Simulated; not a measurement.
ZrSeS (P3m1) from a database of computed structures at its r2SCAN+rVV10 geometry, in a plane-wave code. One HSE06 run serves as the base. The settings are then varied one at a time, some on purpose to values that make no sense. Doubtful ones may also carry a cap on iterations. All numbers are computed, and spin polarisation is off unless an edit sets a moment.

Base input:
```yaml
crystal:
  lattice:
    - [3.7307705706, 0.0, 0.0]
    - [-1.8653852853, 3.2309420898, 0.0]
    - [0.0, 0.0, 6.0270398147]
  atoms:
    - { symbol: Zr, position: [0.6666666667, 0.3333333333, 0.0127782268] }
    - { symbol: Se, position: [0.3333333333, 0.6666666667, 0.7440943551] }
    - { symbol: S, position: [0.0, 0.0, 0.2431274281] }
kpoints:
  mp_grid: { grid: [6, 6, 2] }
hamiltonian:
  xc: hse06
scf:
  occupations: { method: fixed }
  n_extra_bands: 4
output:
  forces: true
  stress: true
  eigenvalues: true
  write_density: true
  write_potential: true
  elf: true
  volumetric_format: npy
```

Base results:
```
Basis set: ecut = 420 eV, 1389 PW (Γ)
Symmetry: 6 space group operations
Space group: P3m1 (ITA 156)
k-points: 14 of 72 (time reversal used)
Exchange kernel: α = 0.2500, screened, ω = 0.2079 Å⁻¹, Wigner–Seitz truncation, v(0) = 1023.3785 eV·Å³, q-mesh 6×6×2
hybrid SCF converged: 3 outer / 16 inner (+4 warm-up)
Free energy (F): -10563.955161 eV
Fermi energy:    7.566847 eV
--- Forces (eV/Å), atoms counted from 1 ---
  atom   1  Zr      0.00000      0.00000    -0.00224
  atom   2  Se      0.00000      0.00000      0.17375
  atom   3  S       0.00000      0.00000    -0.17156
--- Stress (GPa, compression-positive) ---
        0.073019       0.000000       0.000000
        0.000000       0.073019       0.000000
        0.000000       0.000000       0.606639
  P = ⅓ Tr σ = 0.2509 GPa (2.509 kbar)
```
The gap over this mesh is 1.313 eV.

Run as `dft run input.yaml --threads 4 --pin off --max-ram 4608MiB --backend cpu --events-out ev --progress --plain --runs-dir out`. It took 66 s on 4 threads of AMD EPYC (Zen 3), with other jobs on the host, load about 0.9 per core; peak host memory 1.4 GiB.

Task: What happens with this change?
```yaml
hamiltonian:
  xc: { exchange: pbe, correlation: pbe, exx: { coeff: 1.0, omega: 0.1 } }
```

Result: That is 100 % exact exchange, screened with ω = 0.1 1/Å, against HSE06's 25 % screened at 0.208 1/Å. The mean stress moves by -3.0 GPa and the gap on the mesh by +4.071 eV (to 5.383). Totals of different functionals aren't comparable. The program warns that on this mesh the truncation of the exchange isn't bounded, so part of the change can be an error of the mesh.
Lines that differ from the base's log, and the results:
```
Exchange kernel: α = 1.0000, screened, ω = 0.1000 Å⁻¹, Wigner–Seitz truncation, v(0) = 3318.5253 eV·Å³, q-mesh 6×6×2
hybrid SCF converged: 4 outer / 23 inner (+5 warm-up)
Free energy (F): -10579.404711 eV
Fermi energy:    5.217895 eV
--- Forces (eV/Å), atoms counted from 1 ---
  atom   1  Zr      0.00000      0.00000    -0.29165
  atom   2  Se      0.00000      0.00000      0.85509
  atom   3  S       0.00000      0.00000    -0.56330
--- Stress (GPa, compression-positive) ---
       -2.486173       0.000000       0.000000
        0.000000      -2.486173       0.000000
        0.000000       0.000000      -3.284156
  P = ⅓ Tr σ = -2.7522 GPa (-27.522 kbar)
--- Band table (eV; the first three rows and the last of 14) ---
  k-point 0: bands = […, -1.4915, 0.9461, 0.9461, 5.0752, 5.2179, 5.2179, 11.7169, 11.7169, 12.6645, 15.2032]
  k-point 1: bands = […, 0.2329, 1.0011, 1.0011, 2.5257, 5.0294, 5.0294, 11.6677, 11.6677, 13.0282, 15.8019]
  k-point 2: bands = […, -0.9715, 0.5265, 1.0844, 3.1855, 4.4866, 4.9218, 11.5560, 12.6435, 13.0514, 14.6910]
  k-point 13: bands = […, -0.4336, 0.0157, 0.2233, 1.8006, 2.3465, 2.5091, 12.8272, 13.2001, 13.4459, 15.7195]
```

Task: What happens with this change?
```yaml
hamiltonian:
  xc: { exchange: pbe, correlation: pbe, exx: { coeff: 1.5, omega: 0.1 } }
```

Result: The program doesn't start.
```
Error: invalid value for `hamiltonian.xc.exx.coeff`: must be finite and in (0, 1]; got 1.5
```

Task: The input is altered as follows. How does the run end?
```yaml
scf:
  occupations: { method: tetrahedron }
```

Result: The program doesn't start.
```
Error: 2 input errors — fix all and re-run
```

Task: What happens with this change?
```yaml
hamiltonian:
  xc: { exchange: pbe, correlation: pbe, exx: { coeff: 0.75, omega: 0.1 } }
```

Result: That is 75 % exact exchange, screened with ω = 0.1 1/Å, against HSE06's 25 % screened at 0.208 1/Å. The mean stress moves by -2.2 GPa and the gap on the mesh by +2.713 eV (to 4.025). Totals of different functionals aren't comparable. The program warns that on this mesh the truncation of the exchange isn't bounded, so part of the change can be an error of the mesh.
Lines that differ from the base's log, and the results:
```
Exchange kernel: α = 0.7500, screened, ω = 0.1000 Å⁻¹, Wigner–Seitz truncation, v(0) = 3318.5253 eV·Å³, q-mesh 6×6×2
hybrid SCF converged: 4 outer / 24 inner (+5 warm-up)
Free energy (F): -10574.074340 eV
Fermi energy:    6.009296 eV
--- Forces (eV/Å), atoms counted from 1 ---
  atom   1  Zr      0.00000      0.00000    -0.21406
  atom   2  Se      0.00000      0.00000      0.66697
  atom   3  S       0.00000      0.00000    -0.45290
--- Stress (GPa, compression-positive) ---
       -1.825039       0.000000       0.000000
        0.000000      -1.825039       0.000000
        0.000000       0.000000      -2.121796
  P = ⅓ Tr σ = -1.9240 GPa (-19.240 kbar)
```

The runs are scalar-relativistic, without spin-orbit coupling.

The program warns that its thresholds are loose for a hybrid's stress.

The meshes of the hybrids are coarse, so their gaps aren't converged to the digits shown.
